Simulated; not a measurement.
TaSi2:
```cif
data_Si6Ta3
_chemical_formula_sum 'Si6 Ta3'
_space_group_name_H-M_alt 'P 1'
_space_group_IT_number 1
_cell_length_a 4.73150
_cell_length_b 4.73150
_cell_length_c 6.51827
_cell_angle_alpha 90.000
_cell_angle_beta 90.000
_cell_angle_gamma 120.000
loop_
_space_group_symop_operation_xyz
  'x, y, z'
loop_
_atom_site_label
_atom_site_type_symbol
_atom_site_fract_x
_atom_site_fract_y
_atom_site_fract_z
_atom_site_occupancy
Si1 Si 0.15940 0.31880 0.50000 1
Si2 Si 0.84060 0.15940 0.83333 1
Si3 Si 0.68120 0.84060 0.16667 1
Si4 Si 0.84060 0.68120 0.50000 1
Si5 Si 0.15940 0.84060 0.83333 1
Si6 Si 0.31880 0.15940 0.16667 1
Ta1 Ta 0.50000 0.00000 0.50000 1
Ta2 Ta 0.50000 0.50000 0.83333 1
Ta3 Ta 0.00000 0.50000 0.16667 1
```

Relaxed with LDA.

Question: Decompose the optical modes at the zone centre into irreducible representations, and say which are infrared and Raman allowed.

Answer: Point group 622: Γ_opt = A1 + 2A2 + 3B1 + 2B2 + 4E1 + 4E2. Infrared: A2, E1. Raman: A1, E1, E2.

Question: Assign frequencies (DFPT, plane-wave PAW LDA).

Answer: B2 109, E1 150, E2 155, B1 169, E1 231, A2 236, B2 254, E1 267, B1 302, E2 302, E2 348, E1 366, A1 369, B1 378, A2 379, E2 413 cm⁻¹.

Subscripts of B labels follow the axes of the standard setting.

Space group P6_222. Symmetry was held in the LDA relaxation. The run is not spin-polarised. As this level gives no gap, phonon frequencies hold no LO–TO term and depend on the k-mesh and smearing (Fermi–Dirac, 0.1 eV here). Scalar-relativistic: spin–orbit coupling is off unless named, which matters more the heavier the elements.

Potentials: the later of the program's two PAW sets.
